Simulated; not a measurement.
Starting cell, CaTiO3 (cubic perovskite):

```
CaTiO3
1.0
    7.76479     0.00000     0.00000
    3.88239     3.88239     0.00000
    3.88239     0.00000     3.88239
Ca Ti O
2 2 6
Direct
  0.00000   0.00000   0.00000
  0.50000   0.00000   0.00000
  0.75000   0.50000   0.50000
  0.25000   0.50000   0.50000
  0.50000   0.50000   0.50000
  0.00000   0.50000   0.50000
  0.00000   0.50000   0.00000
  0.50000   0.50000   0.00000
  0.00000   0.00000   0.50000
  0.50000   0.00000   0.50000
```

The atoms are displaced by Q × the pattern below (from a DFPT mode at R = (0.5, 0.5, 0.5), largest move 1; Q in Å), at fixed cell. It is one choice among 3 degenerate patterns. (q is in reciprocal vectors of the primitive cell; the cell shown is doubled to hold the pattern.)

```json
[
 {"atom": "Ca1", "x": "0.181", "y": "0.000", "z": "0.000"},
 {"atom": "Ca2", "x": "-0.181", "y": "0.000", "z": "0.000"},
 {"atom": "O7", "x": "0.000", "y": "1.000", "z": "0.000"},
 {"atom": "O8", "x": "0.000", "y": "-1.000", "z": "0.000"},
 {"atom": "O9", "x": "0.000", "y": "0.000", "z": "1.000"},
 {"atom": "O10", "x": "0.000", "y": "0.000", "z": "-1.000"}
]
```

Atoms not listed stay in place.

Computed with PBE (plane waves to 420 eV, PAW, scalar-relativistic). k mesh 9×9×9 (Γ-centred), Fermi-Dirac smearing 0.05 eV. Energies are smeared free energies. CaTiO3 is run without spin polarisation. CaTiO3 was relaxed with its symmetry unable to fall. The PAW data are the program's earlier set. This is a high-temperature form of CaTiO3. The zero of ΔE is the undisplaced structure.

```json
[
 {"Q (Å)": "-0.280", "ΔE (eV/cell)": "1.820"},
 {"Q (Å)": "-0.187", "ΔE (eV/cell)": "0.783"},
 {"Q (Å)": "-0.093", "ΔE (eV/cell)": "0.192"},
 {"Q (Å)": "0.000", "ΔE (eV/cell)": "0.000"},
 {"Q (Å)": "0.093", "ΔE (eV/cell)": "0.192"},
 {"Q (Å)": "0.187", "ΔE (eV/cell)": "0.783"},
 {"Q (Å)": "0.280", "ΔE (eV/cell)": "1.820"}
]
```

Question: Which DFPT wavenumber at R = (0.5, 0.5, 0.5) belongs to this mode?
(A) 94 cm⁻¹
(B) 507 cm⁻¹
(C) 423 cm⁻¹
(D) 858 cm⁻¹

Answer: C, 423 cm⁻¹. The curvature of the scan gives 423 cm⁻¹

(For displaced atoms, the force is minus the slope of the energy, and its curvature is a force constant, which sets phonon frequencies.)
